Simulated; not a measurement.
Ti2Ga in space group P6_3/mmc (No. 194; Ti on 2d, Ti on 2a, Ga on 2c) under volume change, plane-wave PAW PBE, shape and atoms relaxed at each volume.

```csv
V (Å³/atom),E − E(relaxed) (meV/atom),P (GPa)
14.745,?,?
15.231,?,?
15.717,5.7,3.86
16.203,0.0,-0.01
16.689,5.2,-3.33
17.175,19.8,-6.19
17.661,42.4,-8.63
```

**Question.** What belongs in the gaps?

**Answer.** 
- 14.745, E − E(relaxed) (meV/atom): 57.3
- 14.745, P (GPa): 13.63
- 15.231, E − E(relaxed) (meV/atom): 24.1
- 15.231, P (GPa): 8.38

**Question.** What does a third-order Birch–Murnaghan fit give for V₀, B₀ and B′?

**Answer.** V₀ = 16.20 Å³/atom, B₀ = 119 GPa, B′ = 4.1.

The workflow started from an entry of the Crystallography Open Database (COD). Its standing as an ambient phase is unchecked. The PBE relaxation kept the symmetry of its start; whether a distortion lowers the energy is not shown. No spin polarisation was allowed. Spin–orbit coupling is left out wherever it is not named.

Potentials: the later of the program's two PAW sets.
